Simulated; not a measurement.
NbO2 (rutile, P4_2/mnm) at seven volumes, the unnamed program at the PBE level (PAW), shape and atoms relaxed at each. One row is withheld.

```
V (Å³/atom)  P (GPa)
-----------  -------
10.900         27.39
11.260         16.71
11.619          7.65
11.978          0.00
12.338         -6.42
12.697        -11.71
13.056             ?
```

Problem. Fit the shown pressures and predict the withheld one.

Solution. P = (3/2)B₀(x^(7/2) − x^(5/2))[1 + (3/4)(B′ − 4)(x − 1)] with x = (V₀/V)^(2/3). Least squares on the six rows gives V₀ = 11.980 Å³/atom, B₀ = 232 GPa, B′ = 4.73. At V = 13.056, x = 0.9443 and P = -16.29 GPa. The run itself gave -16.08 GPa.

Its axis ratio c/a = 0.59 departs by over 6 % from that of the usual cell of this phase: another minimum, or an error of the functional. The cell was relaxed with PBE under the symmetry of its start; its stability against distortions is not shown here. No spin polarisation was allowed.

Potentials: the later of the program's two PAW sets.
